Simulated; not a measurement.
Input:

Input:
```yaml
crystal:
  lattice:
    - [2.909425073, 0.0, 0.0]
    - [0.0, 2.909425073, 0.0]
    - [0.0, 0.0, 2.909425073]
  atoms:
    - { symbol: Be, position: [0.0, 0.0, 0.0] }
    - { symbol: Ag, position: [0.5, 0.5, 0.5] }
kpoints:
  mp_grid: { grid: [14, 14, 14] }
basis: { xc_grid: 2 }
hamiltonian:
  xc: pbesol
  pseudopotentials: { paw: { folder: ./paw }, kind: paw }
scf:
  occupations: { method: gaussian, width: 0.1 }
relax:
  f_tol: 0.002
  max_steps: 60
  cell: { stress_tol: 0.015 }
output: { eigenvalues: true }
```

Output (shortened):

```
Pseudopotential: Be, paw, valence charge 2
Pseudopotential: Ag, paw, valence charge 19
Functional definition: PBEsol
Crystal: 2 atoms, lattice volume = 24.628 Å³
Basis set: ecut = 420 eV, 461 PW (Γ), exchange–correlation on 40×40×40 points (8 copies of the dense FFT grid, shifted against one another)
Bands: 15, of which v1, the nominal top of the filled ones, is band 11 counted from 1 (10 counted from 0)
Symmetry: 48 space group operations
Space group: Pm-3m (ITA 221), of the structure as read, at distance tolerance 2.9e-5 Å
k-points: 120 of 2744
SCF iter   1: F=—  HF=-7613.759584 eV  |F-HF|=—  |Δ(HF+E_count)|=         —  Δρ=1.30e-1  dr2=5.30e0  ethr=3.10e-3  ⟨swp⟩=5.0  Hψ=8899  notcnv=0
preconditioner: auto → none
SCF iter   2: F=—  HF=-7613.000763 eV  |F-HF|=—  |Δ(HF+E_count)|=   7.59e-1  Δρ=7.64e-2  dr2=2.01e0  ethr=3.10e-3  ⟨swp⟩=2.7  Hψ=3817  notcnv=0  defer=48
SCF iter   3: F=—  HF=-7612.485040 eV  |F-HF|=—  |Δ(HF+E_count)|=   5.16e-1  Δρ=1.09e-2  dr2=3.87e-2  ethr=3.10e-3  ⟨swp⟩=2.2  Hψ=3167  notcnv=0  defer=49
SCF iter   4: F=—  HF=-7612.475469 eV  |F-HF|=—  |Δ(HF+E_count)|=   9.57e-3  Δρ=8.40e-4  dr2=6.99e-5  ethr=1.84e-4  ⟨swp⟩=1.5  Hψ=2927  notcnv=0  defer=48
SCF iter   5: F=—  HF=-7612.475563 eV  |F-HF|=—  |Δ(HF+E_count)|=   9.43e-5  Δρ=2.74e-4  dr2=2.56e-5  ethr=3.33e-7  ⟨swp⟩=2.1  Hψ=2976  notcnv=0  defer=48
SCF iter   6: F=—  HF=-7612.475556 eV  |F-HF|=—  |Δ(HF+E_count)|=   7.10e-6  Δρ=3.92e-5  dr2=5.12e-7  ethr=1.22e-7  ⟨swp⟩=2.4  Hψ=2428  notcnv=0  defer=48
SCF iter   7: F=-7612.475556 eV  HF=-7612.475556 eV  |F-HF|=2.69e-9  |Δ(HF+E_count)|=   1.36e-7  Δρ=3.00e-6  dr2=3.09e-9  ethr=4.76e-10  ⟨swp⟩=6.6  Hψ=8001  notcnv=0
SCF 1 converged in 7 iterations: F = -7612.475556 eV  dr2 = 3.09e-9
relax step   1: F+E_penalty+E_count = -7612.47555593 eV  Δ(F+E_penalty+E_count) = +0.000e0 eV  max|allowed force component| = 0.0 eV/Å  Δτ_max = 0.0000 Å  P = +0.012 GPa  Ω = 24.628 Å³  (7 SCF iters, dr2 threshold 1.00e-7 eV, accepted)
Crystal: 2 atoms, lattice volume = 24.628 Å³
iter 1 solved again at ethr=2.02e-8 eV; its pass at ethr=3.10e-3 eV (dr2=4.25e-6 eV) is discarded
SCF iter   1: F=—  HF=-7612.475529 eV  |F-HF|=—  |Δ(HF+E_count)|=         —  Δρ=3.42e-6  dr2=3.73e-9  ethr=2.02e-8  ⟨swp⟩=3.0  Hψ=13931  notcnv=0
preconditioner: auto → none
SCF iter   2: F=—  HF=-7612.475556 eV  |F-HF|=—  |Δ(HF+E_count)|=   2.69e-5  Δρ=2.76e-6  dr2=1.67e-9  ethr=1.78e-11  ⟨swp⟩=2.0  Hψ=3056  notcnv=0
SCF iter   3: F=—  HF=-7612.475556 eV  |F-HF|=—  |Δ(HF+E_count)|=  4.37e-10  Δρ=4.84e-7  dr2=2.03e-11  ethr=7.96e-12  ⟨swp⟩=2.3  Hψ=2662  notcnv=0
SCF iter   4: F=—  HF=-7612.475556 eV  |F-HF|=—  |Δ(HF+E_count)|=  3.64e-12  Δρ=2.09e-7  dr2=2.88e-12  ethr=1.00e-12  ⟨swp⟩=4.3  Hψ=5873  notcnv=0
SCF iter   5: F=-7612.475556 eV  HF=-7612.475556 eV  |F-HF|=3.64e-12  |Δ(HF+E_count)|=  1.82e-12  Δρ=4.64e-8  dr2=1.53e-13  ethr=1.00e-12  ⟨swp⟩=4.0  Hψ=5447  notcnv=0
SCF 2 converged in 5 iterations: F = -7612.475556 eV  dr2 = 1.53e-13
relax step   2: F+E_penalty+E_count = -7612.47555594 eV  Δ(F+E_penalty+E_count) = -2.256e-9 eV  max|allowed force component| = 0.0 eV/Å  Δτ_max = 0.0000 Å  P = +0.012 GPa  Ω = 24.628 Å³  stress off target by 1.23e-2 GPa  SCF on the basis re-selected at this …
basis re-selected at this cell: Δ(F+E_penalty+E_count) = -2.256e-9 eV, ΔP = +0.000 GPa vs the last step
the relaxation is at rest under the 48 symmetry operations that the run kept from its start: a minimum is not shown …
SCF converged after 5 iterations
Stability not checked: this state was not tested for a lower state beside it, because too few of the mixer's solves of this state at the end of the SCF gave a …
Free energy (F): -7612.475556 eV
Harris-Foulkes:  -7612.475556 eV  (|F-HF|=3.64e-12)
Internal energy: -7612.472793 eV  (E = F + TS)
E sigma→0 (E₀):  -7612.474174 eV
Entropy (-TS):   -0.002763 eV (-1.382 meV/atom)
Fermi energy:    15.079869 eV
--- Per-component energies (eV) ---
  E_band       = -276.199293
  E_kinetic    = 485.797647
  E_local      = -2522.777505  (includes V_loc(G=0)·N_el)
  E_nonlocal   = 36.640344
  E_hartree    = 1221.974930
  E_xc         = -178.814299
  E_vxc        = -222.392652  (∫ρ·V_xc dr)
  E_paw        = -3942.017294  (= ΣΔE_a)
  E_vpaw       = -497.417325  (= ΣTr[D̂ρ^β])
  E_aug_tail   = 0.000354  (compensation charges beyond the density's cutoff)
  E_ewald      = -2713.609240
  E_core_change = 0.332271  (= ΣΔE_core)
  E_smearing   = -0.002763  (= −TS)
  E_closure    = 0.000000  (closes the sum)
  Σ components = -7612.475556   (vs F -7612.475556, Δ=0.00e0)
  [band-id]    e_kinetic+e_local+e_nonlocal+2·e_hartree+e_vxc+e_vpaw+e_augmentation_tail = -276.199277   (vs E_band -276.199293, Δ=1.64e-5)
--- Forces (eV/Å), atoms counted from 1 ---
  atom   1  Be     0.00000000     0.00000000     0.00000000
  atom   2  Ag     0.00000000     0.00000000     0.00000000
  max |Σ_I F_I| component: 0.0 eV/Å
--- Stress (GPa, compression-positive) ---
        0.012266       0.000000       0.000000
        0.000000       0.012266       0.000000
        0.000000       0.000000       0.012266
  P = ⅓ Tr σ = 0.0123 GPa (0.123 kbar)
--- Band table (eV; the first three rows and the last of 120) ---
  k-point 0: bands = ["-77.9070", "-41.3382", "-41.3382", "-41.3382", "5.3372", "8.3236", "8.3236", "10.5209", "10.5209", "10.5209", "19.6758", "19.6758", "19.6758", "27.3170", "27.3170"]
  k-point 1: bands = ["-77.9067", "-41.3423", "-41.3379", "-41.3379", "5.4277", "8.3384", "8.3675", "10.4642", "10.4642", "10.5253", "19.2216", "19.8201", "19.8201", "27.2523", "27.7037"]
  k-point 2: bands = ["-77.9060", "-41.3535", "-41.3370", "-41.3370", "5.6907", "8.3802", "8.4971", "10.3109", "10.3109", "10.5376", "18.1325", "20.2353", "20.2353", "27.0684", "28.2362"]
  k-point 119: bands = ["-77.8915", "-41.4036", "-41.4036", "-41.4036", "7.8873", "7.8873", "7.8873", "11.3266", "11.3266", "19.0274", "19.3020", "19.3020", "19.3020", "19.7507", "19.7507"]
--- Relaxed structure (1 steps of the walk, 1 accepted, 1 SCFs on fresh bases) ---
  F+E_penalty+E_count = -7612.47555594 eV   max|allowed force component| = 0.0 eV/Å   (the final SCF, on the basis selected at the relaxed cell)
  cell:  # Å, volume = 24.6276 Å³
    - [2.909425073, 0.0, 0.0]
    - [0.0, 2.909425073, 0.0]
    - [0.0, 0.0, 2.909425073]
  atoms:
    - { symbol: Be, position: [0.0, 0.0, 0.0] }
    - { symbol: Ag, position: [0.5, 0.5, 0.5] }
```

Cost: roughly 5 core-seconds on shared cores.

The start of the workflow was typed in or built on a structure type; neither database checked (COD, Materials Project) lists it. Whether it is the stable phase at ambient conditions was not checked. The cell was relaxed with PBEsol under the symmetry of its start; its stability against distortions is not shown here. The run is not spin-polarised. Scalar-relativistic: spin–orbit coupling is off unless named, which matters more the heavier the elements.

Potentials: the earlier of the program's two PAW sets. The files were generated under PBE; for other functionals the program regenerates the frozen cores, and for LDA and PBEsol the local potential too.

The program is a plane-wave DFT code.
